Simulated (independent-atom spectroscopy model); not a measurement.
# Ion backscattering of Nd₂Ga₃Cu

Material: Nd₂Ga₃Cu, density 7.23 g/cm³ (from a DFT-relaxed cell). Calculated for a thin film: kinematic factor at the mean atomic weight, Rutherford cross section in the laboratory frame with L'Ecuyer screening, area = atoms × cross section. Energy loss, isotope splitting and nuclear resonances are left out, resolution is ideal, and atoms about as light as the ion give no peak.

Input settings:

```yaml
task: "rbs"
elements: ["Nd", "Ga", "Cu"]
counts: [2, 3, 1]
density: 7.23   # g/cm^3
ion: "H"
ion_energy: 0.3   # MeV
scattering_angle: 160   # deg
```

Conditions: 0.3 MeV ¹H ions, scattering angle 160°.

```
energy (keV)  assignment  relative intensity  kinematic factor  cross section (b/sr)
       282.1          Cu                12.0            0.9404                  12.7
       283.6          Ga                41.0            0.9455                  14.5
       292.0          Nd               100.0            0.9733                  53.0
```

Problem. How do the shares of the listed intensity compare with the atomic fractions?

Solution. Nd: 65.4 % of the intensity, 33.3 % of the atoms; Ga: 26.8 % of the intensity, 50.0 % of the atoms; Cu: 7.8 % of the intensity, 16.7 % of the atoms. The Rutherford cross section grows roughly as Z².
